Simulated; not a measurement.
ZnS: a form to analyse

```yaml
crystal:
  lattice:
    - [0.00000, 2.53112, 2.53112]
    - [2.53112, 0.00000, 2.53112]
    - [2.53112, 2.53112, 0.00000]
  atoms:
    - { symbol: S, position: [0.00000, 0.00000, 0.00000] }
    - { symbol: Zn, position: [0.50000, 0.50000, 0.50000] }
```

Question: Give the reciprocal lattice vectors (with 2π) and the volume of the Brillouin zone.

Answer: rows in 1/Å:
```
-1.2412   1.2412   1.2412
 1.2412  -1.2412   1.2412
 1.2412   1.2412  -1.2412
```

Zone volume 7.648 Å⁻³.

Question: Reduce the Γ-centred 11×11×11 Monkhorst–Pack mesh by symmetry and time reversal: how many points are left?

Answer: 56 of 1331.

Question: Which high-symmetry points and path would a band plot use?

Answer: This is not unique; one that fits is the path of Hinuma et al. (seekpath, lattice type cF2): Γ–X, X–U, K–Γ, Γ–L, L–W, W–X.

```tsv
point	k1	k2	k3
Γ	0.0000	0.0000	0.0000
X	0.5000	0.0000	0.5000
U	0.6250	0.2500	0.6250
K	0.3750	0.3750	0.7500
L	0.5000	0.5000	0.5000
W	0.5000	0.2500	0.7500
```

Relaxed structure: r2SCAN, not spin-polarised, no dispersion term. The cell is a decorated prototype, which may or may not be a known phase. Worked out with spglib and pymatgen to 0.01 Å.
